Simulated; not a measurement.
An input for a plane-wave PAW code:

```yaml
crystal:
  lattice:
    - [-2.0053271922, 2.0053271922, 3.3535173745]
    - [2.0053271922, -2.0053271922, 3.3535173745]
    - [2.0053271922, 2.0053271922, -3.3535173745]
  atoms:
    - { symbol: Ac, position: [0.0, 0.0, 0.0] }
    - { symbol: C, position: [0.4041255387, 0.4041255387, 0.0] }
    - { symbol: C, position: [0.5958744613, 0.5958744613, 0.0] }
basis:
  ecutwfc: 600
  ecutrho_ratio: 5
kpoints:
  mp_grid: { grid: [12, 12, 12] }
hamiltonian:
  xc: pbesol
scf:
  occupations: { method: gaussian, width: 0.05 }
output:
  forces: true
  stress: true
  eigenvalues: true
relax:
  f_tol: 0.01
  max_steps: 40
  cell: { stress_tol: 0.1, fix: [volume] }
```

The structure was built from a prototype; whether the compound forms in it isn't claimed.

The output:

```
Pseudopotentials: kind: paw
Pseudopotential: Ac, paw, valence charge 21, recommended cutoff 590 eV (normal), Ac.paw
Pseudopotential: C, paw, valence charge 4, recommended cutoff 420 eV (normal), C.paw
Crystal: 3 atoms, lattice volume = 53.942 Å³
Basis set: ecut = 600 eV, 1793 PW (Γ), exchange–correlation on 80×80×80 points (8 copies of the dense FFT grid, shifted against one another)
Bands: 19, of which v1, the nominal top of the filled ones, is band 15 counted from 1 (14 counted from 0)
Symmetry: 16 space group operations
Space group: I4/mmm (ITA 139), of the structure as read, at distance tolerance 3.8e-5 Å
k-points: 163 of 1728
Initial density: superposition of atomic densities (chi_scale 0.1, normalization cell, long waves kept (reshape's long-wave potential 0.00 eV rms))
Initial wavefunctions: pseudopotential atomic-orbital guess
Functional: x = pbesol(κ = 0.804, μ = 0.12346), c = pbesol(β = 0.046)
```

SCF trace (energy estimate counted from the last row; the run made several SCF loops, for ionic steps, more bands or searches for a lower state, numbered loop.iteration):
| iteration | ΔE (eV) | density residual (eV) |
| --- | --- | --- |
| 1.1 | -0.728 | 2.43e0 |
| 1.2 | -0.216 | 6.67e-1 |
| 1.3 | -2.0e-03 | 2.66e-2 |
| 1.4 | 2.1e-03 | 1.97e-3 |
| 1.5 | 2.1e-03 | 7.66e-5 |
| 1.6 | 2.1e-03 | 2.46e-6 |
| 1.7 | 2.1e-03 | 1.04e-7 |
| 1.8 | 2.1e-03 | 8.85e-9 |
| 2.1 | 1.1e-03 | 7.63e-4 |
| 2.2 | 1.3e-03 | 2.68e-4 |
| 2.3 | 1.4e-03 | 1.42e-5 |
| 2.4 | 1.4e-03 | 1.78e-6 |
| 2.5 | 1.4e-03 | 1.08e-7 |
| … | … | … |
| 5.2 | 0.000 | 1.14e-8 |
| 5.3 | 0.000 | 1.04e-9 |
| 5.4 | 0.000 | 1.30e-10 |
| 5.5 | 0.000 | 3.00e-12 |

```
SCF converged after 5 iterations
Free energy (F): -16351.906690 eV
E sigma→0 (E₀):  -16351.905931 eV
Entropy (-TS):   -0.001519 eV (-0.506 meV/atom)
Fermi energy:    12.681444 eV
--- Per-component energies (eV) ---
  E_band       = -590.019030
  E_kinetic    = 572.585869
  E_local      = -3423.276065  (includes V_loc(G=0)·N_el)
  E_nonlocal   = 690.236880
  E_hartree    = 1181.136309
  E_xc         = -708.872129
  E_vxc        = -341.983365  (∫ρ·V_xc dr)
  E_paw        = -11668.958431  (= ΣΔE_a)
  E_vpaw       = -449.855683  (= ΣTr[D̂ρ^β])
  E_aug_tail   = 0.000666  (compensation charges beyond the density's cutoff)
  E_ewald      = -2995.038281
  E_core_change = 0.280010  (= ΣΔE_core)
  E_smearing   = -0.001519  (= −TS)
--- Forces (eV/Å), atoms counted from 1 ---
  atom   1  Ac     0.00000000     0.00000000     0.00000000
  atom   2  C      0.00000000     0.00000000    -0.00336739
  atom   3  C      0.00000000     0.00000000     0.00336739
--- Stress (GPa, compression-positive) ---
        1.785388       0.000000       0.000000
        0.000000       1.785388       0.000000
        0.000000       0.000000       1.810214
  P = ⅓ Tr σ = 1.7937 GPa (17.937 kbar)
--- Band table (eV; the first three rows and the last of 163) ---
  k-point 0: bands = ["-61.0460", "-61.0419", "-60.9949", "-60.9949", "-60.9838", "-22.0294", "-2.1411", "-1.6064", "-1.6064", "-1.4760", "7.4907", "7.7011", "9.3649", "9.3649", "12.6699", "12.6699", "13.3759", "15.2311", "16.2147"]
  k-point 1: bands = ["-61.0460", "-61.0419", "-60.9949", "-60.9949", "-60.9838", "-22.0231", "-2.5780", "-1.6543", "-1.4969", "-1.1139", "7.4512", "7.6935", "9.0065", "9.3558", "12.3998", "12.9657", "13.6772", "15.6030", "16.5647"]
  k-point 2: bands = ["-61.0459", "-61.0419", "-60.9949", "-60.9949", "-60.9838", "-22.0060", "-3.0307", "-1.7824", "-1.5548", "-0.5951", "7.3873", "7.6020", "8.5921", "9.3656", "11.8322", "13.7577", "14.4979", "16.0846", "17.3303"]
  k-point 162: bands = ["-61.0460", "-61.0419", "-60.9949", "-60.9949", "-60.9838", "-21.9854", "-2.5281", "-2.0401", "-1.8365", "-1.8365", "7.7199", "9.3496", "9.3496", "9.9254", "11.9793", "16.6176", "16.6363", "16.6363", "17.7234"]
--- Relaxed structure (4 steps of the walk, 4 accepted, 1 SCFs on fresh bases) ---
  F+E_penalty+E_count = -16351.90669040 eV   max|allowed force component| = 3.367e-3 eV/Å   (the final SCF, on the basis selected at the relaxed cell)
  cell:  # Å, volume = 53.9425 Å³
    - [-2.00292, 2.00292, 3.36159]
    - [2.00292, -2.00292, 3.36159]
    - [2.00292, 2.00292, -3.36159]
  atoms:
    - { symbol: Ac, position: [0.00000, 0.00000, 0.00000] }
    - { symbol: C, position: [0.40377, 0.40377, 0.00000] }
    - { symbol: C, position: [0.59623, 0.59623, 0.00000] }
```

In short (PBEsol): energy lowered by 0.7 meV/atom, pressure 1.8 GPa, gap on the mesh zero (metallic).

It took of the order of 100 core-seconds on a shared host.

Spin–orbit coupling, which matters for such heavy elements, is left out. The cell is a metal with an odd number of electrons, and spin polarisation wasn't tried.

Hardware for the timed runs behind this: 4 threads of Intel Xeon Platinum 8259CL (Skylake/Cascade Lake). The machines were shared, and the program was a development build.
